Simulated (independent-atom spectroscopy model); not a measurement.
**Photoelectron survey of MoH₂Cl₂O₃**

Material: MoH₂Cl₂O₃, density 2.902 g/cm³ (from a cell in the Crystallography Open Database). Simulated survey. Each area is atoms × Dirac-Hartree-Slater cross section × dipole angular factor (unpolarised light) × TPP-2M mean free path, with flat transmission and tabulated elemental binding energies, so there are no chemical shifts. The TPP-2M gap parameter is set to 0, which shortens the paths if the solid is an insulator. At this photon energy non-dipole terms are ignored and TPP-2M is extrapolated. Listed are full shells bound by more than 14 eV, with kinetic energy above 150 eV and area above 1 % of the strongest (a doublet is listed only if both partners pass the cuts on binding and kinetic energy, and then whole if its stronger partner passes 1 %); Auger lines and the 2s levels of N, O and F are left out, and shallow levels are bands in real solids.

Conditions: photon energy 9251.7 eV, 45° between source and analyser.

| binding energy (eV) | assignment | relative intensity |
| --- | --- | --- |
| 35.5 | Mo 4p3/2 | 2.4 |
| 37.6 | Mo 4p1/2 | 1.4 |
| 63.2 | Mo 4s | 2.8 |
| 200.0 | Cl 2p3/2 | 1.8 |
| 202.0 | Cl 2p1/2 | 0.92 |
| 227.9 | Mo 3d5/2 | 2.4 |
| 231.1 | Mo 3d3/2 | 1.7 |
| 270.0 | Cl 2s | 9.0 |
| 394.0 | Mo 3p3/2 | 16.2 |
| 411.6 | Mo 3p1/2 | 9.2 |
| 506.3 | Mo 3s | 15.6 |
| 532.0 | O 1s | 9.1 |
| 2520.0 | Mo 2p3/2 | 83.0 |
| 2625.0 | Mo 2p1/2 | 47.1 |
| 2822.0 | Cl 1s | 100.0 |
| 2866.0 | Mo 2s | 66.7 |

Problem. How do the shares of the listed intensity compare with the atomic fractions?

Solution. Mo: 67.3 % of the intensity, 12.5 % of the atoms; Cl: 30.3 % of the intensity, 25.0 % of the atoms; O: 2.5 % of the intensity, 37.5 % of the atoms. Subshell cross sections and mean free paths differ from peak to peak. No peak is listed for H (not excited, outside the range or under the cut).
